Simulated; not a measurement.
A plane-wave DFT run (scalar-relativistic PAW potentials unless the input names others): input and command.

```yaml
crystal:
  lattice:
    - [2.8941872108, 0.0, 0.0]
    - [-1.4470936054, 2.5064396479, 0.0]
    - [0.0, 0.0, 36.621291569]
  atoms:
    - { symbol: Mo, position: [0.3333333333, 0.6666666667, 0.5025431343] }
    - { symbol: Mo, position: [0.6666666667, 0.3333333333, 0.4258785172] }
    - { symbol: "N", position: [0.0, 0.0, 0.4642108258] }
    - { symbol: Cl, position: [0.6666666667, 0.3333333333, 0.5529160076] }
    - { symbol: Cl, position: [0.3333333333, 0.6666666667, 0.3755056439] }
  periodic: [true, true, false]
basis:
  ecutwfc: 420
kpoints:
  mp_grid: { grid: [15, 15, 1] }
hamiltonian:
  xc: pbe
  dispersion: d3bj
scf:
  occupations: { method: gaussian, width: 0.1 }
  mixing: { preconditioner: local_kerker }
output:
  forces: true
  eigenvalues: true
  stress: true
```

```bash
dft run input.yaml --threads 2 --pin off --max-ram 6144MiB --backend cpu --events-out ev --progress --plain --runs-dir out
```

Abridged log:
```
Basis set: ecut = 420 eV, 5187 PW (Γ), exchange–correlation on 40×40×500 points (8 copies of the dense FFT grid, shifted against one another)
Bands: 29, of which v1, the nominal top of the filled ones, is band 24 counted from 1 (23 counted from 0)
Symmetry: 12 space group operations
k-points: 27 of 225
SCF iter   1: F=—  HF=-12457.995350 eV  |F-HF|=—  |Δ(HF+E_count)|=         —  Δρ=6.24e-3  dr2=3.24e-1  ethr=1.77e-3  ⟨swp⟩=13.6  Hψ=6071  notcnv=0
SCF iter   2: F=—  HF=-12457.987817 eV  |F-HF|=—  |Δ(HF+E_count)|=   7.53e-3  Δρ=2.62e-3  dr2=1.04e-1  ethr=6.90e-4  ⟨swp⟩=2.8  Hψ=1418  notcnv=0  defer=18
SCF iter   3: F=—  HF=-12457.994238 eV  |F-HF|=—  |Δ(HF+E_count)|=   6.42e-3  Δρ=1.53e-3  dr2=6.31e-2  ethr=2.22e-4  ⟨swp⟩=1.9  Hψ=1019  notcnv=0  defer=18
SCF iter   4: F=—  HF=-12457.989936 eV  |F-HF|=—  |Δ(HF+E_count)|=   4.30e-3  Δρ=9.29e-4  dr2=3.90e-2  ethr=1.34e-4  ⟨swp⟩=2.5  Hψ=1116  notcnv=0  defer=18
SCF iter   5: F=—  HF=-12457.972712 eV  |F-HF|=—  |Δ(HF+E_count)|=   1.72e-2  Δρ=7.86e-4  dr2=1.54e-2  ethr=8.30e-5  ⟨swp⟩=2.4  Hψ=1099  notcnv=0  defer=18
SCF iter   6: F=—  HF=-12457.962797 eV  |F-HF|=—  |Δ(HF+E_count)|=   9.91e-3  Δρ=3.83e-4  dr2=9.64e-4  ethr=3.27e-5  ⟨swp⟩=2.9  Hψ=1340  notcnv=0  defer=18
SCF iter   7: F=—  HF=-12457.962749 eV  |F-HF|=—  |Δ(HF+E_count)|=   4.83e-5  Δρ=1.13e-4  dr2=5.24e-5  ethr=2.05e-6  ⟨swp⟩=3.6  Hψ=1710  notcnv=0  defer=18
SCF iter   8: F=—  HF=-12457.962662 eV  |F-HF|=—  |Δ(HF+E_count)|=   8.67e-5  Δρ=2.71e-5  dr2=1.80e-6  ethr=1.12e-7  ⟨swp⟩=3.3  Hψ=1747  notcnv=0  defer=18
SCF iter   9: F=—  HF=-12457.962665 eV  |F-HF|=—  |Δ(HF+E_count)|=   2.13e-6  Δρ=6.80e-6  dr2=1.34e-7  ethr=3.83e-9  ⟨swp⟩=3.6  Hψ=1856  notcnv=0  defer=18
SCF iter  10: F=-12457.962665 eV  HF=-12457.962665 eV  |F-HF|=2.96e-8  |Δ(HF+E_count)|=   1.81e-8  Δρ=1.56e-6  dr2=3.33e-8  ethr=2.13e-10  ⟨swp⟩=16.2  Hψ=5271  notcnv=0
SCF 1 converged in 10 iterations: F = -12457.962665 eV  dr2 = 3.33e-8
SCF converged after 10 iterations
Free energy (F): -12457.962665 eV
Harris-Foulkes:  -12457.962665 eV  (|F-HF|=2.96e-8)
Internal energy: -12457.953663 eV  (E = F + TS)
E sigma→0 (E₀):  -12457.958164 eV
Entropy (-TS):   -0.009001 eV (-1.800 meV/atom)
Fermi energy:    -4.188209 eV
  E_disp       = -1.818229  (pairwise vdW)
--- Forces (eV/Å), atoms counted from 1 ---
  atom   1  Mo     0.00000000     0.00000000    -0.00552625
  atom   2  Mo     0.00000000     0.00000000     0.00552625
  atom   3  N      0.00000000     0.00000000     0.00000000
  atom   4  Cl     0.00000000     0.00000000     0.00431081
  atom   5  Cl     0.00000000     0.00000000    -0.00431081
--- 2D stress c σ (N/m, compression-positive) ---
        7.187237       0.000000       0.000000
        0.000000       7.187237       0.000000
        0.000000       0.000000       0.000000
  P = ½ c Tr σ = 7.1872 N/m
```

Apart from outputs, empty bands and the relaxation, which only the reference makes, the input differs from a reference run on usual settings in scf.mixing.preconditioner: not typed → "local_kerker". The reference, at the same geometry, ended its own course with largest force 0.006 eV/Å, no gap on the mesh. This run converged in 10 SCF iterations with an energy at zero smearing within 0.01 meV/atom of the reference's, largest force 0.006 eV/Å, no gap on the mesh.

Time and hardware: of two timed runs behind this (inputs of 5 atoms), the shorter took 7.2 s of wall time and the longer 38 s, on 2 threads (processor not recorded). Among them: PBE+D3(BJ) relaxation, 38 s. The program was a development build.
